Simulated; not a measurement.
KZnF$_{3}$:
```
KZnF3
1.0
    4.04634     0.00000     0.00000
    0.00000     4.04634     0.00000
    0.00000     0.00000     4.04634
K Zn F
1 1 3
Cartesian
  0.00000   0.00000   0.00000
  2.02317   2.02317   2.02317
  2.02317   2.02317   0.00000
  0.00000   2.02317   2.02317
  2.02317   0.00000   2.02317
```

Relaxed with r²SCAN.

Task: Give charges and volumes of the independent atoms from Bader basins, r²SCAN (plane waves, PAW).

Result: 

```tsv
atom	Bader charge (e)	Bader volume (Å³)
K1	+0.90	17.6
Zn2	+1.52	8.3
F3	-0.80	13.5
```

Space group Pm-3m (cubic perovskite). The r²SCAN relaxation kept the symmetry of its start; phonons on a q-mesh show no instability.

Potentials: the later of the program's two PAW sets.
